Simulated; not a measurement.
A scan (energy over volume and axial ratio; atoms clamped) gave these values. Method: PBE (plane waves to 420 eV, PAW, scalar-relativistic).

The shear modulus C′ = (C11 − C12)/2 (fit, atoms clamped) comes out as 17.9 GPa.

Task: Of these crystals, all scanned alike, which one is it?
A. CsSnBr₃ (cubic perovskite)
B. Mg₂Si (antifluorite type, space group Fm-3m)
C. CdS (zinc blende)

Result: A, CsSnBr₃ (cubic perovskite). The others have, for the shear modulus C′ = (C11 − C12)/2: Mg2Si 46 GPa, CdS 10 GPa

All were relaxed with their symmetry unable to fall. CsSnBr3 was placed on the cubic-perovskite prototype, the phase it takes around room temperature and above; on cooling it distorts to lower symmetry.

(Under strain, the slope of the energy per volume gives the stress and its curvature an elastic modulus.)
